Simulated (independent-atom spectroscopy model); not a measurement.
Calculated for a thin film: kinematic factor at the mean atomic weight, Rutherford cross section in the laboratory frame with L'Ecuyer screening, area = atoms × cross section. Energy loss, isotope splitting and nuclear resonances are left out, resolution is ideal, and atoms about as light as the ion give no peak. Conditions: 3 MeV ⁷Li ions, scattering angle 150°.

Q: Every element of the compound shows at least one peak. Which elements are present, and in what ratio?

```
energy (keV)  relative intensity
        1807                60.6
        1872               100.0
        2233                32.6
```

In this model the signal per atom, relative to the largest, is 0.372 for the peak at 1807, 0.438 for the peak at 1872, 1.00 for the peak at 2233.

A: YCr₅Fe₇. Assignments: 1807 Cr, 1872 Fe, 2233 Y. Intensity over signal per atom gives Cr 60.6/0.372 ≈ 160, Fe 100.0/0.438 ≈ 230, Y 32.6/1.00 ≈ 33, in the ratio 5 : 7 : 1.
